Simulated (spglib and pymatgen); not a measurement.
This cell was written in a non-standard basis with a shifted origin.

```
CELL_PARAMETERS angstrom
      0.00000     3.84865     8.30521
      1.66652    -0.96216    -8.30521
      0.00000     1.92433    -8.30521
ATOMIC_POSITIONS crystal
  Al 0.15274 0.29970 0.26739
  Al 0.41298 0.29970 0.74691
  Al 0.98935 0.29970 0.59417
  Al 0.57637 0.29970 0.42013
  C  0.28286 0.29970 0.00715
  C  0.06614 0.29970 0.44059
  C  0.49958 0.29970 0.57371
```

**Question.** What is the symmetry of this crystal? Give space group, standard cell and sites.

**Answer.** Trigonal, point group -3m, Pearson symbol hR7; the primitive cell holds 7 atoms. Sites, in one of the equivalent choices of origin:

Space group R-3m, hexagonal axes (No. 166); a = b = 3.3330 Å, c = 24.9156 Å, α = β = 90.00°, γ = 120.00°

```tsv
atom	site	symmetry	x	y	z
Al	6c	3m	0.0000	0.0000	0.1301
Al	6c	3m	0.0000	0.0000	0.2935
C	6c	3m	0.0000	0.0000	0.2167
C	3a	-3m	0.0000	0.0000	0.0000
```

The structure is the DFT-relaxed one (GGA, GGA+U or r2SCAN) of Materials Project entry mp-1591. (spglib and pymatgen; tolerance 0.01 Å.)
